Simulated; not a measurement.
**Mg started on a Ga site in wurtzite GaN, 96 atoms, charge +1**

Computed with DFT, PBEsol, PAW, plane waves.

Command:

```sh
dft run in.yaml --threads 4 --pin off --max-ram 42750MiB --runs-dir r --events-out ev --progress --plain --backend cuda --devices 0, --max-vram 37GiB
```

The input less its lattice and atoms:

```yaml
crystal:
  symmetry: { detect: false }
kpoints:
  mp_grid: { grid: [1, 1, 1], shift: [0.25, 0.25, 0.25] }
hamiltonian:
  xc: pbesol
total_charge: 1
scf:
  occupations: { method: fermi_dirac, width: 0.01 }
relax:
  f_tol: 0.03
  max_steps: 80
  escape_saddle: false
  adjacent_minimum: "off"
output:
  forces: true
  eigenvalues: true
  populations: true
  charged_corrections: { epsilon: 9.5 }
```

Start:

```
Ga N Mg
1.0
     9.54824    0.00000    0.00000
     0.00000   11.02535    0.00000
     0.00000    0.00000   10.37124
Ga N Mg
47 48 1
Direct
  0.16779 0.08248 0.24735
  0.16722 0.08228 0.74782
  0.99934 0.33179 0.24862
  0.00153 0.33408 0.75003
  0.49918 0.08108 0.24772
  0.50330 0.08197 0.74740
  0.33202 0.33588 0.25077
  0.33345 0.33330 0.74818
  0.16592 0.58275 0.24876
  0.17128 0.58179 0.74834
  0.99817 0.83392 0.25120
  0.00480 0.83322 0.75094
  0.83313 0.08556 0.25004
  0.83541 0.08437 0.75167
  0.66692 0.33142 0.25149
  0.66315 0.33082 0.74863
  0.49765 0.58511 0.25268
  0.49412 0.58346 0.75118
  0.33299 0.82912 0.25130
  0.33461 0.83443 0.75242
  0.83408 0.58336 0.24951
  0.83862 0.58311 0.75303
  0.67139 0.83322 0.25045
  0.66713 0.83582 0.74788
  0.00189 0.16567 0.49931
  0.99957 0.16825 0.00270
  0.33488 0.16885 0.50168
  0.33216 0.16691 0.99931
  0.16529 0.41371 0.50318
  0.16627 0.41601 0.00174
  0.99854 0.66563 0.49794
  0.99899 0.66539 0.99968
  0.67005 0.16793 0.50212
  0.66707 0.16586 0.00102
  0.49859 0.41849 0.99769
  0.33320 0.66708 0.49950
  0.33060 0.66475 0.00290
  0.16454 0.91773 0.49832
  0.16690 0.91569 0.00064
  0.83213 0.41898 0.49865
  0.83183 0.41600 0.00011
  0.66487 0.66620 0.49860
  0.66832 0.66689 0.00124
  0.50135 0.91477 0.49944
  0.49791 0.91511 0.00034
  0.83334 0.91716 0.50123
  0.83635 0.91970 0.99968
  0.00292 0.16381 0.18992
  0.00093 0.16725 0.68841
  0.33204 0.16665 0.18822
  0.33633 0.16808 0.69030
  0.16509 0.41917 0.18824
  0.16699 0.41677 0.69071
  0.99987 0.66622 0.18774
  0.00026 0.66742 0.68797
  0.66837 0.16607 0.18964
  0.66541 0.16905 0.68734
  0.50037 0.41763 0.18882
  0.50007 0.41607 0.68657
  0.33158 0.66968 0.18996
  0.32988 0.66476 0.68785
  0.16948 0.91542 0.18651
  0.16998 0.91688 0.68703
  0.83491 0.41621 0.18802
  0.82930 0.41641 0.68649
  0.66883 0.66785 0.18785
  0.66917 0.66639 0.69043
  0.49768 0.91840 0.18557
  0.50195 0.91824 0.68602
  0.83496 0.91635 0.18857
  0.83404 0.91196 0.68966
  0.16827 0.08118 0.43717
  0.16500 0.08695 0.93353
  0.99878 0.33609 0.43941
  0.00094 0.33125 0.93620
  0.50360 0.08185 0.43687
  0.50333 0.08165 0.93785
  0.33735 0.33172 0.43933
  0.33263 0.33328 0.94328
  0.16867 0.58090 0.43871
  0.16726 0.58525 0.93607
  0.99925 0.83138 0.43707
  0.99591 0.83293 0.93682
  0.83440 0.08055 0.43896
  0.83638 0.08285 0.93667
  0.66335 0.33561 0.43472
  0.66596 0.33222 0.93876
  0.50228 0.58561 0.44043
  0.49670 0.58238 0.93560
  0.33511 0.83323 0.43777
  0.33439 0.83347 0.93813
  0.83576 0.58438 0.43684
  0.82986 0.58209 0.94021
  0.66757 0.83215 0.43772
  0.66850 0.83184 0.93828
  0.49773 0.41832 0.50034
```

Steps:

```tsv
step	energy less the first (eV)	largest force component (eV/Å)
start	0.000	2.191
1	-0.949	1.092
2	-1.301	0.105
3	-1.303	0.080
4	-1.304	0.010
```

End:

```xyz
96
Lattice="9.5482 0.0000 0.0000 0.0000 11.0254 0.0000 0.0000 0.0000 10.3712" Properties=species:S:1:pos:R:3 pbc="T T T"
Ga    1.5974    0.9165    2.5961
Ga    1.5965    0.9188    7.7794
Ga    0.0083    3.6781    2.5981
Ga    0.0080    3.6758    7.7774
Ga    4.7785    0.9175    2.5950
Ga    4.7775    0.9202    7.7746
Ga    3.1797    3.6650    2.6006
Ga    3.2045    3.6802    7.7842
Ga    1.6015    6.4300    2.5949
Ga    1.6025    6.4286    7.7754
Ga    0.0070    9.1858    2.5934
Ga    0.0065    9.1844    7.7820
Ga    7.9634    0.9192    2.5960
Ga    7.9620    0.9204    7.7802
Ga    6.3847    3.6688    2.5955
Ga    6.3613    3.6821    7.7868
Ga    4.7860    6.4465    2.5965
Ga    4.7854    6.4180    7.7841
Ga    3.1886    9.1869    2.5947
Ga    3.1900    9.1858    7.7789
Ga    7.9654    6.4315    2.5933
Ga    7.9627    6.4306    7.7743
Ga    6.3749    9.1884    2.5947
Ga    6.3716    9.1879    7.7788
Ga    9.5431    1.8403    5.1848
Ga    9.5468    1.8372    0.0020
Ga    3.1608    1.8404    5.1805
Ga    3.1794    1.8317   10.3710
Ga    1.5971    4.5830    5.1843
Ga    1.5894    4.5922   10.3702
Ga    9.5468    7.3402    5.1874
Ga    0.0009    7.3451   10.3704
Ga    6.3635    1.8384    5.1855
Ga    6.3630    1.8322   10.3705
Ga    4.7721    4.5924   10.3696
Ga    3.1887    7.3519    5.1842
Ga    3.1812    7.3496   10.3694
Ga    1.5788   10.0987    5.1916
Ga    1.5895   10.1033    0.0005
Ga    7.9480    4.5856    5.1861
Ga    7.9590    4.5939   10.3699
Ga    6.3556    7.3599    5.1815
Ga    6.3693    7.3506   10.3695
Ga    4.7695   10.1057    5.1852
Ga    4.7731   10.1049    0.0003
Ga    7.9604   10.1038    5.1914
Ga    7.9571   10.1047    0.0001
N     0.0042    1.8383    1.9532
N     0.0021    1.8365    7.1351
N     3.1856    1.8251    1.9438
N     3.1811    1.8345    7.1361
N     1.5909    4.5980    1.9432
N     1.5966    4.5918    7.1374
N     0.0076    7.3495    1.9504
N     0.0060    7.3485    7.1358
N     6.3687    1.8258    1.9450
N     6.3689    1.8351    7.1384
N     4.7796    4.5939    1.9571
N     4.7803    4.5933    7.2109
N     3.1817    7.3539    1.9432
N     3.1888    7.3509    7.1370
N     1.5941   10.1041    1.9501
N     1.5928   10.1034    7.1397
N     7.9696    4.5980    1.9434
N     7.9613    4.5923    7.1380
N     6.3815    7.3560    1.9427
N     6.3711    7.3538    7.1358
N     4.7787   10.1028    1.9516
N     4.7771   10.1053    7.1349
N     7.9642   10.1068    1.9503
N     7.9631   10.1056    7.1396
N     1.5765    0.8968    4.5444
N     1.5883    0.9144    9.7290
N     0.0027    3.6755    4.5447
N     0.0024    3.6717    9.7269
N     4.7697    0.9178    4.5450
N     4.7740    0.9157    9.7247
N     3.1107    3.6255    4.5097
N     3.1781    3.6676    9.7429
N     1.5956    6.4305    4.5447
N     1.5939    6.4302    9.7253
N     9.5467    9.1777    4.5436
N     0.0011    9.1841    9.7308
N     7.9646    0.9086    4.5444
N     7.9600    0.9164    9.7297
N     6.4482    3.6238    4.5082
N     6.3753    3.6686    9.7439
N     4.7789    6.5287    4.5085
N     4.7782    6.4400    9.7421
N     3.1749    9.1997    4.5436
N     3.1833    9.1894    9.7283
N     7.9578    6.4310    4.5443
N     7.9610    6.4307    9.7238
N     6.3754    9.2081    4.5433
N     6.3676    9.1910    9.7283
Mg    4.7657    4.5956    5.1728
```

The run converged.


(1) How much energy did the relaxation gain, and which atom moved most?

The run had no spin, and a state with a moment may lie lower. The one k point has no symmetry partners, which can distort the end along one axis.

Answers

(1) 1.30 eV in 4 steps, from a start with small random displacements; atom 86 (N) moved 0.14 Å, the median atom 0.03 Å (drift of the whole cell removed).

A run of the PBEsol relaxation behind this (96 atoms in its input) took 13 s on one NVIDIA H100 GPU, with 4 threads of AMD EPYC 7R13. The host was shared with other jobs. The program was a development build.
